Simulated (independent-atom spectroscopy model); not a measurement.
Simulated microprobe data: single-scattering Monte Carlo (8000 tracks, Dirac elastic cross sections, Joy-Luo stopping), k-ratios against notional pure-element standards, absorption on the way out, no fluorescence or Coster-Kronig feeding. H to Be give no line.

Q: At 10 keV and take-off angle 40° a compound of density 5.559 g/cm³ gives the k-ratios Y Lα 0.372, Ti Kα 0.242, Ge Lα 0.298. It holds only these elements. What is its simplest formula?

A: The composition follows by iterating the matrix correction: YTiGe, with mass fractions Y 42.5 %, Ti 22.9 %, Ge 34.7 %. The matrix corrections, mass fraction over k-ratio, are Y 1.14, Ti 0.95, Ge 1.16; the escaping fractions of the generated X-rays are Y 0.81, Ti 0.96, Ge 0.73.

Run: 0.54 s of CPU time on 1 thread of Intel(R) Xeon(R) Processor @ 2.60GHz (shared host), peak memory 0.87 GiB. The time includes the standards where they had not yet been cached.
